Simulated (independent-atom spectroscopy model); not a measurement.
**Electron backscattering and penetration of Rb₃Br₂Cl**

Material: Rb₃Br₂Cl, density 3.136 g/cm³ (from a DFT-relaxed cell). Monte Carlo simulation with 6000 electron tracks, free-atom Dirac elastic cross sections and the Joy-Luo stopping power; no straggling, secondaries or channelling.

Input settings:

```yaml
task: "sem"
elements: ["Rb", "Br", "Cl"]
counts: [3, 2, 1]
density: 3.136   # g/cm^3
beam_energy: [2, 3, 25]   # keV
tilt: 30   # deg
```

Beam tilt 30° from the normal.

```
beam (keV)  backscatter coefficient  mean exit energy / beam energy  depth holding 99 % of tracks (nm)  median deposition depth (nm)  radius holding 90 % of exits (nm)
         2                     0.36                            0.70                                 84                            23                                 43
         3                     0.37                            0.70                                150                            42                                 82
        25                     0.37                            0.72                               4300                          1200                               2500
```

Run: 0.89 s of CPU time on 1 thread of Intel(R) Xeon(R) Processor @ 2.60GHz (shared host), peak memory 0.87 GiB.
